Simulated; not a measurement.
MgBeS2:
```
CELL_PARAMETERS angstrom
      3.68216     0.00000     0.00000
     -1.84108     3.18885     0.00000
      0.00000     0.00000     6.19191
ATOMIC_POSITIONS crystal
  Be 0.33333 0.66667 0.00925
  S  0.33333 0.66667 0.34449
  Mg 0.66667 0.33333 0.51085
  S  0.66667 0.33333 0.90541
```

Tensor components refer to the Cartesian frame of this cell.

Question: Give the high-frequency dielectric tensor and the Born effective charge tensors of the independent atoms from DFPT, plane-wave PAW PBEsol.

Answer: 
ε∞:
```
4.78  0.00  0.00
0.00  4.78  0.00
0.00  0.00  4.87
```
Z* of atom 1 (Be), rows: field, columns: displacement, in e:
```
1.82  0.00  0.00
0.00  1.82  0.00
0.00  0.00  1.65
```
Z* of atom 2 (S), rows: field, columns: displacement, in e:
```
-1.59   0.00   0.00
 0.00  -1.59   0.00
 0.00   0.00  -2.25
```
Z* of atom 3 (Mg), rows: field, columns: displacement, in e:
```
1.76  0.00  0.00
0.00  1.76  0.00
0.00  0.00  2.16
```
Z* of atom 4 (S), rows: field, columns: displacement, in e:
```
-1.99   0.00   0.00
 0.00  -1.99   0.00
 0.00   0.00  -1.56
```

Space group P3m1. The start of the workflow was typed in or built on a structure type; neither database checked (COD, Materials Project) lists it. Its standing as an ambient phase is unchecked. The PBEsol relaxation kept the symmetry of its start; whether a distortion lowers the energy is not shown. The volume moved by 19 % from the start of the relaxation.

Potentials: the earlier of the program's two PAW sets. The files were generated under PBE; for other functionals the program regenerates the frozen cores, and for LDA and PBEsol the local potential too.
